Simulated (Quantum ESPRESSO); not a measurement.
## Kohn-Sham bands of ZnO (wurtzite)

```yaml
crystal:
  lattice:
    - [3.23735, 0.00000, 0.00000]
    - [-1.61867, 2.80363, 0.00000]
    - [0.00000, 0.00000, 5.22206]
  atoms:
    - { symbol: Zn, position: [0.66667, 0.33333, 0.50059] }
    - { symbol: Zn, position: [0.33333, 0.66667, 0.00059] }
    - { symbol: O, position: [0.66667, 0.33333, 0.87972] }
    - { symbol: O, position: [0.33333, 0.66667, 0.37972] }
```

Materials Project entry mp-2133; symmetrised, unrelaxed at this level. COD (Crystallography Open Database) has the formula in 2 space groups, this one among them (matched by group alone). Level: PBEsol, no spin polarisation, no spin-orbit coupling; pw.x of Quantum ESPRESSO at 68 Ry with PseudoDojo potentials, 6×6×4 k-points, Wannier90. Density: 12×12×6 mesh, Gaussian smearing 0.01 Ry.

The lattice is scaled uniformly by ε, fractional positions fixed (axis ratios and free coordinates are held, so this isn't the response to pressure); Kohn-Sham values from pw.x, the row at 2.0 % withheld:

```
ε (%)  gap (eV)  direct gap at K (eV)
-----  --------  --------------------
-4.0      0.946                 9.569
-2.0      0.852                 9.433
0.0       0.757                 9.296
2.0           ?                     ?
4.0       0.574                 8.481
```

### Question
Fit y = y₀ + bε + cε² to the rows at -4.0, 0 and 4.0 %, check it on the fourth row, and predict the withheld one.

### Answer
- gap (eV): b = (0.574 − 0.946)/8 = -0.0465, c = (0.574 + 0.946 − 2×0.757)/32 = 0.00019. Check at -2.0 %: 0.851 for 0.852. Prediction 0.665; the run gives 0.667.
- direct gap at K (eV): b = (8.481 − 9.569)/8 = -0.1360, c = (8.481 + 9.569 − 2×9.296)/32 = -0.01694. Check at -2.0 %: 9.500 for 9.433. Prediction 8.956; the run gives 8.961. The check misses, so a parabola doesn't hold here.
